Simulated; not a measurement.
A starting guess for ZnSe:

```yaml
crystal:
  lattice:
    - [3.48829, 0.00000, 0.00000]
    - [-1.74415, 3.02095, 0.00000]
    - [0.00000, 0.00000, 3.40440]
  atoms:
    - { symbol: Zn, position: [0.00000, 0.00000, 0.00000] }
    - { symbol: Se, position: [0.66667, 0.33333, 0.50000] }
```

Q: What pressure does plane-wave PAW PBEsol find here?

A: 3.2 GPa.

Q: Cell and atoms are relaxed under the start's symmetry. What changes?

A: The volume grows by 6.0 % and the energy changes by -39 meV/atom; space group P-6m2. Structure at the end of this first relaxation, on a coarse k-mesh:
```yaml
crystal:
  lattice:
    - [3.67220, 0.00000, 0.00000]
    - [-1.83610, 3.18022, 0.00000]
    - [0.00000, 0.00000, 3.25501]
  atoms:
    - { symbol: Zn, position: [0.00000, 0.00000, 0.00000] }
    - { symbol: Se, position: [0.66667, 0.33333, 0.50000] }
```

The cell is a constructed one: a structure type filled with these elements; neither database checked (COD, Materials Project) lists it. It is not the phase usual at ambient conditions (space group No. 216). The PBEsol relaxation kept the symmetry of its start; whether a distortion lowers the energy is not shown.

Potentials: the earlier of the program's two PAW sets. The files were generated under PBE; for other functionals the program regenerates the frozen cores, and for LDA and PBEsol the local potential too.
